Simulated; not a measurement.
**Si: computed property card**

Si:
Space group P6₃/mmc (No. 194); a = b = 3.8326 Å, c = 6.3260 Å, α = β = 90.00°, γ = 120.00°

```csv
atom,site,symmetry,x,y,z
Si,4f,3m.,0.3333,0.6667,0.0628
```

Space group P6_3/mmc (No. 194); conventional cell a = 3.8326 Å, b = 3.8326 Å, c = 6.3260 Å, α = 90.00°, β = 90.00°, γ = 120.00°.

Method: plane-wave PAW HSE06. The cell and atoms are relaxed at this level. Other levels are named where they apply.

### Cell and energy

| Item | Result |
|---|---|
| Volume per atom | 20.12 Å³ |
| Density | 2.32 g/cm³ |

### Electronic structure

| Item | Value |
|---|---|
| Band gap | 0.96 eV (indirect) |
| Valence-band maximum | at Γ |
| Conduction-band minimum | at M (3 equivalent valleys) |
| Smallest direct gap on the standard path | 1.68 eV |

### Mechanics

| Property | Result |
|---|---|
| Bulk modulus (Birch–Murnaghan fit) | 981 kbar |
| Pressure derivative B′ | 4.1 |

The workflow started from a Materials Project entry (that database holds measured and hypothetical structures alike); the Crystallography Open Database copy checked does not list it. It is not the phase usual at ambient conditions (space group No. 227). Symmetry was held in the HSE06 relaxation; its stability against distortions is not shown here. The hybrid was solved on a coarse mesh, the path and, where they were found, the r²SCAN edge points; its band edges are the extreme levels among these.

Potentials: the earlier of the program's two PAW sets. The files were generated under PBE; for other functionals the program regenerates the frozen cores, and for LDA and PBEsol the local potential too.
